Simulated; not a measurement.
Consider the following.

YN (rock salt)

```yaml
crystal:
  lattice:
    - [0.00000, 4.90583, 4.90583]
    - [2.45292, 0.00000, 2.45292]
    - [2.45292, 2.45292, 0.00000]
  atoms:
    - { symbol: N, position: [0.00000, 0.00000, 0.00000] }
    - { symbol: N, position: [0.50000, 0.00000, 0.00000] }
    - { symbol: Y, position: [0.25000, 0.50000, 0.50000] }
    - { symbol: Y, position: [0.75000, 0.50000, 0.50000] }
```

A phonon eigenvector at L = (0.5, 0.0, 0.0) is frozen into this cell: atom i moves by Q times the vector below, so Q is the largest atomic displacement, in Å. The cell is held. (q is in reciprocal vectors of the primitive cell; the cell shown is doubled to hold the pattern.)

| atom | x | y | z |
|---|---|---|---|
| Y3 | 0.577 | -0.577 | -0.577 |
| Y4 | -0.577 | 0.577 | 0.577 |

Atoms not listed stay in place.

Computed with PBE (plane waves to 420 eV, PAW, scalar-relativistic). k mesh 6×12×12 (Γ-centred), Fermi-Dirac smearing 0.05 eV. E stands for the smeared free energy. YN is run without spin polarisation. YN was relaxed with its symmetry unable to fall. ΔE is measured from the undisplaced structure.

The scan covers Q from -0.180 to 0.180 Å in 13 points.

Q: Which space group does the distorted structure have?

A: R-3m (No. 166), lowered from Fm-3m.

Q: What is the energy change at Q = 0.180 Å?

A: 935 meV/cell.

Q: What harmonic wavenumber does the curvature at Q = 0 give?

A: 301 cm⁻¹.

(For displaced atoms, the force is minus the slope of the energy, and its curvature is a force constant, which sets phonon frequencies.)
